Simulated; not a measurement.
A relaxed database cell of CsCl: Fm-3m (No. 225), cF8, rock salt type; a = 6.8981 Å, b = 6.8981 Å, c = 6.8981 Å, α = 90.00°, β = 90.00°, γ = 90.00°; Cs 4a (0.000, 0.000, 0.000); Cl 4b (0.500, 0.500, 0.500). These are PBEsol (plane waves to 420 eV, PAW, scalar-relativistic) values and carry that method's errors. Element references, the lowest calculated here: Cs (Im-3m), Cl (Cmce); gases are represented by their molecular solids.

Total energies (eV/atom, σ → 0; comparable only within this code, potentials and settings):

```
phase         E (eV/atom)
------------  -----------
CsCl (Fm-3m)    -3325.274
Cs (Im-3m)      -5585.796
Cl (Cmce)       -1060.812
```

Task: What is the formation energy of this Fm-3m form of CsCl from the elements?

Result: E_f = -3325.274 − [1 × (-5585.796) + 1 × (-1060.812)] / 2 = -1.97 eV/atom (-3.9 eV per formula unit).

A lower structure of this composition may exist. Known forms of CsCl include space group No. 221.

Static energies, no anion corrections, no zero-point energy. Values are rounded to 0.01 eV/atom. Not shown to be the ambient phase of their composition (a lower form may be missing, and a cell relaxed within its start's symmetry can be a saddle point): CsCl (Fm-3m). The compounds carry no spin polarisation.
